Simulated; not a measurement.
Crystals of one structure type (zinc blende), relaxed and computed with r²SCAN in a plane-wave PAW code; HSE06 gaps on those cells.

| crystal | a (Å) | gap (eV) | electron conductivity mass (mₑ) | HSE06 gap (eV) | B₀ by P(V) fit (GPa) | ΔH_f (eV/atom) |
|---|---|---|---|---|---|---|
| BN | 3.610 | 5.00 | 0.37 | 5.79 | 392 | -1.31 |
| AlN | 4.370 | 3.94 | 0.37 | 4.55 | 210 | -1.60 |
| GaN | 4.498 | 2.17 | 0.17 | 3.00 | 196 | -0.64 |
| LaN | … | … | … | … | … | … |

Q: What belongs in the gaps?

A: 
- LaN, a (Å): 5.605
- LaN, gap (eV): 1.51
- LaN, electron conductivity mass (mₑ): 0.40
- LaN, HSE06 gap (eV): 2.17
- LaN, B₀ by P(V) fit (GPa): 89.8
- LaN, ΔH_f (eV/atom): -1.43

Typed or built starts, not in the databases checked: LaN, zinc blende. All cells were relaxed under the symmetry of their starts (and spin orders); stability against distortions was not tested throughout. Spin–orbit coupling is left out wherever it is not named.

Potentials: the later of the program's two PAW sets.

Formation energies count from the lowest solids of the elements computed at the same level, not from gases.
